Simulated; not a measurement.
Structural layers for micro-resonators

A comparison from first-principles data. The pitch of a micro-beam scales with √(E/ρ), and the ratio of shear to bulk modulus hints at brittleness.

WC serves as the reference. A doubly clamped beam 5 μm long and 100 nm thick, first flexural mode, no residual stress.

**Data**

Methods, by column: K, G: r²SCAN, elastic tensor, Hill average; density, volume per atom: r²SCAN, relaxed cell.

Working rules: Pugh ratio k = G/K (over about 0.57 points to brittle, under it to ductile behaviour); E = 9KG/(3K + G); bar speed = √(E/ρ); f = 1.028 √(E/ρ) t/L², in MHz for km/s, nm and μm.

| crystal | K (GPa) | G (GPa) | density (g/cm³) | V (Å³/atom) | k = G/K | E (GPa) | bar speed (km/s) | beam frequency (MHz) |
|---|---|---|---|---|---|---|---|---|
| diamond | 451 | 549 | 3.54 | 5.64 | 1.22 | 1172 | 18.20 | 74.8 |
| HfC (rock salt) | 245 | 195 | 12.66 | 12.49 | 0.80 | 462.3 | 6.04 | 24.8 |
| TiN (rock salt) | 296 | 202 | 5.42 | 9.48 | 0.68 | 493.7 | 9.54 | 39.2 |
| MnSi (P2₁3) | 179 | 105 | 5.83 | 11.82 | 0.59 | 263.5 | 6.72 | 27.6 |
| ZrC (rock salt) | 230 | 172 | 6.56 | 13.07 | 0.75 | 413.0 | 7.93 | 32.6 |
| ZrB2 (P6/mmm) | 243 | 239 | 6.07 | 10.28 | 0.98 | 540 | 9.43 | 38.8 |
| BAs (zinc blende) | 141 | 137 | 5.20 | 13.69 | 0.97 | 310 | 7.72 | 31.7 |
| TiB2 (P6/mmm) | 260 | 269 | 4.52 | 8.51 | 1.03 | 600 | 11.52 | 47.4 |
| 2H-SiC | 228 | 201 | 3.22 | 10.34 | 0.88 | 466.0 | 12.03 | 49.5 |
| WC (P-6m2), reference | 403 | 298 | 15.61 | 10.41 | 0.74 | 717.2 | 6.78 | 27.9 |
| TiC (rock salt) | 262 | 193 | 4.91 | 10.13 | 0.74 | 464.9 | 9.73 | 40.0 |
| HfB2 (P6/mmm) | 256 | 253 | 11.21 | 9.88 | 0.99 | 570.9 | 7.14 | 29.4 |

Runs started from generated or typed cells of the structure named: diamond; TiN; BAs; TiB2; 2H-SiC; WC; TiC. Of the phases: diamond is metastable against graphite at zero pressure. Magnetic states: MnSi ferromagnetic, the lowest of the collinear orders tried. Functionals of the SCAN family are commonly reported to give itinerant 3d magnets too large moments and volumes. Spin–orbit coupling is left out unless named.

**Worked example**

Worked for TiB2:

- k = 269/260 = 1.03
- E = 9 × 260 × 269/(3 × 260 + 269) = 600 GPa
- bar speed: √(600/4.52) = 11.52 km/s
- f = 1.028 × 11.52 × 100/5² = 47.4 MHz

**Result**

Ranking by beam frequency, highest first: diamond (74.8 ± 1.5), 2H-SiC (49.5 ± 1.0), TiB2 (47.4 ± 0.96), TiC (40.0 ± 0.85) ≈ TiN (39.2 ± 0.84) ≈ ZrB2 (38.8 ± 0.79), ZrC (32.6 ± 0.69) ≈ BAs (31.7 ± 0.65), HfB2 (29.4 ± 0.60), WC (27.9 ± 0.59) ≈ MnSi (27.6 ± 0.61), HfC (24.8 ± 0.52). The ± follows from allowances picked for this note (K 5 %, G 5 %, density 1 %), carried to first order and added in quadrature; ≈ joins neighbours closer than their two ± added in quadrature. At the edge of that rule, so that a last digit could turn the call: ZrC and BAs. On this figure 9 of 11 candidates do clearly better than the reference.

K falls with volume per atom in these rows (rank correlation −0.72 over 12 rows). The usual reason: bulk modulus is bond energy per volume, so short bonds count steeply.

**Caveats**

Polycrystal averages of solids that hold B, C, N, O or Si, with a universal anisotropy index under 0.8. Film stress and anchors shift real frequencies, and Pugh's ratio is a rule of thumb. Where several phases of a formula are at hand, those over 0.1 eV/atom above the lowest were not drawn (by r²SCAN where it compared them, else by the largest value; a layered or molecular lowest phase counts only with a dispersion term); other phases could lie lower still. Each row is the phase named, which need not be the stable one under ambient conditions. Rows were sampled with a lean to familiar crystals, related or not, whatever their agreement with measurement; tables with many equal figures were not kept. Limits of the draw: G over 60 GPa and over half of K, three elements at most and B, C, N, O or Si among them, no carbonates, anisotropy index under 0.8; for moduli and speeds, an anisotropy index under 2.5, no layered crystals; no unfamiliar magnets, and cubic perovskites only if shown or known to be stable. As a rule kept out of such tables: 4f compounds, open-shell compounds run without a Hubbard term, cells found unstable in the tests at hand, cells close to a higher symmetry, and runs set to a pressure or over 12 % in volume from the crystal's fullest run.
